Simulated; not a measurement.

A run of the program printed the following.

```
Tl: projections on atomic orbitals take those of the free atom 1s2 2s2 2p6 3s2 3p6 3d10 4s2 4p6 4d10 4f14 5s2 5p6 5d10 6s2 6p1, of charge +0.00 (hamiltonian.pseudopotentials.projection_atoms)
S: projections on atomic orbitals take those of the free atom 1s2 2s2 2p6 3s2 3p4, of charge +0.00 (hamiltonian.pseudopotentials.projection_atoms)
LAPW: plane waves up to 7.087 Å⁻¹, error target 1.0e-3 eV per atom; small_component_spin mean_spin; S in spheres of 1.256 Å, 14 of its electrons in bands, Dirac shells []; Tl in spheres of 1.613 Å, 35 of its electrons in bands, Dirac shells []
Engine: dft
Pseudopotentials: kind: all_electron
Pseudopotential: Tl, LAPW, valence charge 35, Koelling and Harmon's equation, gaussian nucleus
Pseudopotential: S, LAPW, valence charge 14, Koelling and Harmon's equation, gaussian nucleus
Functional definition: SPW92
  exchange = slater_x
  correlation = pw_c
Crystal: 3 atoms, lattice volume = 86.130 Å³
Basis set: ecut = 191.35310236147453 eV, 523 PW (Γ), exchange–correlation at level 2
Bands: 51, of which v1, the nominal top of the filled ones, is band 42 counted from 1 (41 counted from 0)
Symmetry: 12 space group operations
Space group: P-3m1 (ITA 164), of the structure as read, at distance tolerance 4.4e-5 Å
k-points: 40 of 320
Non-local potential: Tl, projectors of the file, none
Non-local potential: S, projectors of the file, none
Initial density: superposition of atomic densities (chi_scale 0.1, normalization cell, long waves kept (reshape's long-wave potential 0.25 eV rms))
Initial wavefunctions: plane waves of lowest kinetic energy (no species holds an atomic orbital)
Functional: x = slater, c = lda
iter 1 solved again at ethr=2.07e-3 eV; its pass at ethr=1.00e-1 eV (dr2=1.74e0 eV) is discarded
SCF iter   1: F=—  HF=-1111789.383579 eV  |F-HF|=—  |Δ(HF+E_count)|=         —  Δρ=2.68e-2  dr2=1.74e0  ethr=2.07e-3  ⟨swp⟩=2.0  Hψ=12629  notcnv=0
preconditioner: auto → Resta (q_TF=auto, 2.717 Å⁻¹)  ε∞=3.5  [insulator: Δε(μ)=0.203 eV  Ē_g=14.322 eV  σ=0.010 eV  W_gap=0.67  n_scr=22 (ndim 8)  ℏωp=22.6 eV  f_vac=0.156  D(μ)=0.42/eV (n_scr^D=0)  ε∞_Penn≈3.5]
iter 2 solved again at ethr=1.12e-4 eV; its pass at ethr=2.07e-3 eV (dr2=9.41e-2 eV) is discarded
SCF iter   2: F=—  HF=-1111788.823966 eV  |F-HF|=—  |Δ(HF+E_count)|=   5.60e-1  Δρ=7.75e-3  dr2=9.40e-2  ethr=1.12e-4  ⟨swp⟩=2.0  Hψ=11037  notcnv=0
preconditioner: auto → LDOS  [insulator: Δε(μ)=0.054 eV  Ē_g=14.535 eV  σ=0.010 eV  W_gap=0.64  n_scr=22 (ndim 8)  ℏωp=22.6 eV  f_vac=0.167  D(μ)=0.91/eV (n_scr^D=2)  ε∞_Penn≈3.4  β→1.0]
SCF iter   3: F=—  HF=-1111788.794563 eV  |F-HF|=—  |Δ(HF+E_count)|=         —  Δρ=1.86e-3  dr2=5.94e-3  ethr=1.12e-4  ⟨swp⟩=2.4  Hψ=6445  notcnv=0
the basis was enlarged: its passes take 238.5 KiB over the memory plan, 1 of 1 planned eigensolver slots
SCF iter   4: F=—  HF=-1111788.794491 eV  |F-HF|=—  |Δ(HF+E_count)|=   7.21e-5  Δρ=9.37e-4  dr2=1.77e-3  ethr=7.07e-6  ⟨swp⟩=2.1  Hψ=6444  notcnv=0
SCF iter   5: F=—  HF=-1111788.791761 eV  |F-HF|=—  |Δ(HF+E_count)|=   2.73e-3  Δρ=2.66e-4  dr2=3.88e-5  ethr=2.11e-6  ⟨swp⟩=2.0  Hψ=6205  notcnv=0
SCF iter   6: F=—  HF=-1111788.791771 eV  |F-HF|=—  |Δ(HF+E_count)|=   1.04e-5  Δρ=7.38e-5  dr2=3.53e-6  ethr=4.61e-8  ⟨swp⟩=2.1  Hψ=6087  notcnv=0
SCF iter   7: F=—  HF=-1111788.791773 eV  |F-HF|=—  |Δ(HF+E_count)|=   1.95e-6  Δρ=9.48e-6  dr2=9.38e-8  ethr=4.20e-9  ⟨swp⟩=2.4  Hψ=6101  notcnv=0
SCF iter   8: F=-1111788.791773 eV  HF=-1111788.791773 eV  |F-HF|=5.84e-8  |Δ(HF+E_count)|=   6.75e-9  Δρ=4.33e-6  dr2=2.95e-8  ethr=1.12e-10  ⟨swp⟩=2.1  Hψ=6087  notcnv=0
SCF 1 converged in 8 iterations: F = -1111788.791773 eV  dr2 = 2.95e-8
NSCF: frozen V_eff on 113 k-points
SCF converged after 8 iterations
Free energy (F): -1111788.791773 eV
Harris-Foulkes:  -1111788.791773 eV  (|F-HF|=5.84e-8)
Internal energy: -1111788.791169 eV  (E = F + TS)
E sigma→0 (E₀):  -1111788.791471 eV
Entropy (-TS):   -0.000604 eV (-0.201 meV/atom)
Fermi energy:    11.448979 eV
--- Per-component energies (eV) ---
  E_band       = -5090.581334
  E_kinetic    = 1274915.138740
  E_xc         = -20778.148967
  E_electrostatic = -2365925.780941  (all electrons and nuclei)
  E_smearing   = -0.000604  (= −TS)
  E_closure    = 0.000000  (closes the sum)
  E_atoms      = -1111777.454118  (free atoms, spherical and without spin; not in F)
  Σ components = -1111788.791773   (vs F -1111788.791773, Δ=0.00e0)
  Basis errors (estimates in eV, not in F): energy 3.6e-4 per atom: plane waves 3.3e-4 (1.8e-4 summed), levels above the bands 0.0e0, relativity 4.9e-9, radial functions 2.9e-5, core shells 4.1e-8; eigenvalues (radial functions only) 1.8e-5; not estimated: angular momenta, meshes, grids; target (lapw.basis_error) 1.0e-3; muffin-tin radii S 1.256 Å, Tl 1.613 Å
--- Forces (eV/Å), atoms counted from 1 ---
  atom   1  Tl     0.00000000    -0.00000000     0.04395290
  atom   2  Tl     0.00000000     0.00000000    -0.04395290
  atom   3  S      0.00000000     0.00000000     0.00000000
  max |Σ_I F_I| component: 2.31e-18 eV/Å
--- Stress (GPa, compression-positive) ---
       -0.617778      -0.000000       0.000000
       -0.000000      -0.617778       0.000000
        0.000000       0.000000      -1.559752
  P = ⅓ Tr σ = -0.9318 GPa (-9.318 kbar)
--- Band table (eV; the first three rows and the last of 40) ---
  k-point 0: bands = ["-193.1091", "-138.8123", "-138.8123", "-138.8042", "-115.2464", "-115.2464", "-98.6410", "-98.6410", "-98.6407", "-98.6407", "-98.6350", "-98.6350", "-98.6350", "-98.6350", "-98.6327", "-98.6327", "-98.6327", "-98.6327", "-98.6322", "-98.6322", "-60.3489", "-60.3489", "-60.3484", "-60.3484", "-60.3347", "-60.3329", "-1.8760", "0.0083", "0.0163", "0.0163", "0.0411", "0.0411", "0.1309", "0.1432", "0.1432", "0.2331", "0.2331", "4.7415", "4.9100", "9.6412", "9.6412", "11.9667", "12.0230", "15.1733", "15.1733", "18.3985", "18.3985", "18.9030", "19.2427", "19.8054", "20.2530"]
  k-point 1: bands = ["-193.1091", "-138.8123", "-138.8123", "-138.8042", "-115.2464", "-115.2464", "-98.6410", "-98.6410", "-98.6407", "-98.6407", "-98.6350", "-98.6350", "-98.6350", "-98.6350", "-98.6327", "-98.6327", "-98.6327", "-98.6327", "-98.6322", "-98.6322", "-60.3489", "-60.3489", "-60.3484", "-60.3484", "-60.3346", "-60.3329", "-1.8549", "-0.0195", "-0.0195", "0.0198", "0.0651", "0.0651", "0.1277", "0.1513", "0.1513", "0.2380", "0.2380", "3.8598", "6.0251", "9.6291", "9.6291", "10.8621", "13.1274", "15.3496", "15.3496", "17.7197", "17.9734", "17.9734", "18.9480", "20.0228", "20.0228"]
  k-point 2: bands = ["-193.1091", "-138.8123", "-138.8123", "-138.8042", "-115.2464", "-115.2464", "-98.6410", "-98.6410", "-98.6407", "-98.6407", "-98.6350", "-98.6350", "-98.6350", "-98.6350", "-98.6327", "-98.6327", "-98.6327", "-98.6327", "-98.6322", "-98.6322", "-60.3489", "-60.3489", "-60.3485", "-60.3485", "-60.3345", "-60.3331", "-1.8197", "-0.0449", "-0.0449", "0.0433", "0.0576", "0.0576", "0.1192", "0.1918", "0.1918", "0.2322", "0.2322", "3.3162", "7.1211", "9.6097", "9.6097", "9.8540", "14.3510", "15.7626", "15.7626", "15.9400", "17.2408", "17.2408", "19.1882", "19.7448", "19.7448"]
  k-point 39: bands = ["-193.1091", "-138.8123", "-138.8123", "-138.8042", "-115.2464", "-115.2464", "-98.6410", "-98.6410", "-98.6407", "-98.6407", "-98.6350", "-98.6350", "-98.6350", "-98.6350", "-98.6327", "-98.6327", "-98.6327", "-98.6327", "-98.6322", "-98.6322", "-60.3493", "-60.3490", "-60.3490", "-60.3486", "-60.3338", "-60.3336", "-1.5772", "-0.0374", "-0.0164", "0.0201", "0.0809", "0.1514", "0.1685", "0.1994", "0.2547", "0.2667", "0.9999", "5.0552", "5.5778", "7.7429", "8.1996", "9.0433", "13.3305", "13.8853", "14.3742", "15.6667", "16.1690", "16.9592", "19.5060", "20.4554", "21.2052"]
--- Löwdin populations: 3 sites ---
  site symbol       q [e]
     0     Tl     80.8914
     1     Tl     80.8914
     2      S     16.1761
  spilling = 0.000230 (of n_electrons = 178.000000)
```

The cell and starting positions:

```
CELL_PARAMETERS angstrom
4.05000 0.00000 0.00000
-2.02500 3.50740 0.00000
0.00000 0.00000 6.06333
ATOMIC_POSITIONS crystal
Tl 0.33333 0.66667 0.72580
Tl 0.66667 0.33333 0.27420
S 0.00000 0.00000 0.00000
```

Parts of the input that the log doesn't repeat:

```yaml
  band_path:
    path:
      - [0.0, 0.0, 0.0]
      - [0.5, 0.0, 0.0]
      - [0.3333333333, 0.3333333333, 0.0]
      - [0.0, 0.0, 0.0]
      - [0.0, 0.0, 0.5]
      - [0.5, 0.0, 0.5]
      - [0.3333333333, 0.3333333333, 0.5]
      - [0.0, 0.0, 0.5]
      - [0.5, 0.0, 0.5]
    npoints: 14
output:
  forces: true
  stress: true
  eigenvalues: true
  populations: true
  dos: { projected: true, de: 0.2, e_range: [-14, 8] }
```

(1) Write the input that produced this log.

## Answers

(1) 
```yaml
crystal:
  lattice:
    - [4.05, 0.0, 0.0]
    - [-2.025, 3.5074028853, 0.0]
    - [0.0, 0.0, 6.0633333333]
  atoms:
    - { symbol: Tl, position: [0.3333333333, 0.6666666667, 0.7258] }
    - { symbol: Tl, position: [0.6666666667, 0.3333333333, 0.2742] }
    - { symbol: S, position: [0.0, 0.0, 0.0] }
kpoints:
  mp_grid: { grid: [8, 8, 5] }
  band_path:
    path:
      - [0.0, 0.0, 0.0]
      - [0.5, 0.0, 0.0]
      - [0.3333333333, 0.3333333333, 0.0]
      - [0.0, 0.0, 0.0]
      - [0.0, 0.0, 0.5]
      - [0.5, 0.0, 0.5]
      - [0.3333333333, 0.3333333333, 0.5]
      - [0.0, 0.0, 0.5]
      - [0.5, 0.0, 0.5]
    npoints: 14
scf:
  occupations: { method: fermi_dirac, width: 0.01 }
hamiltonian:
  xc: lda
  pseudopotentials: { kind: all_electron, lapw: { basis_error: 0.001 } }
output:
  forces: true
  stress: true
  eigenvalues: true
  populations: true
  dos: { projected: true, de: 0.2, e_range: [-14, 8] }
```
This is the input that was run; digits and keys that the log doesn't show could differ in an equivalent one.

Time and hardware: the run behind this (3 atoms in its input) took 52 s of wall time on one thread (processor not recorded). Command: `dft run input.yaml --threads 1 --pin off --max-ram 3072MiB --backend cpu --events-out ev --progress --plain --runs-dir out`. The program was a development build.
